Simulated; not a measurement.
A: CsSnI₃ (cubic perovskite), a = b = c = 6.271 Å, α = β = γ = 90.00°
B: LaHg (CsCl type), a = b = c = 3.9153 Å, α = β = γ = 90.00°
C: BAs (zinc blende), a = b = c = 4.8093 Å, α = β = γ = 90.00°
D: HfO$_{2}$ (fluorite), a = 5.0976 Å, b = 5.0976 Å, c = 5.0976 Å, α = 90.00°, β = 90.00°, γ = 90.00°
E: Cu$_{3}$Pt (Cu3Au type), a = 3.7279 Å, b = 3.7279 Å, c = 3.7279 Å, α = 90.00°, β = 90.00°, γ = 90.00°

Scan: energy against volume (even scaling of the relaxed cell, symmetry kept). All come from one method, each on a k mesh of its own. All were relaxed with their symmetry unable to fall. Cu3Pt is run without spin polarisation. HfO2 is run without spin polarisation. LaHg is run without spin polarisation. Spin-orbit coupling is left out. This is a high-temperature form of CsSnI3. This is a high-temperature form of HfO2.

Problem. Put the candidates in order of bulk modulus (fitted), lowest first, for PBE (plane waves to 420 eV, PAW, scalar-relativistic).

Solution. A (15.4 GPa), B (49.5 GPa), C (131 GPa), E (168 GPa), D (246 GPa)

(A scan under strain: stresses follow from slopes of the energy per volume, elastic moduli from its curvatures.)
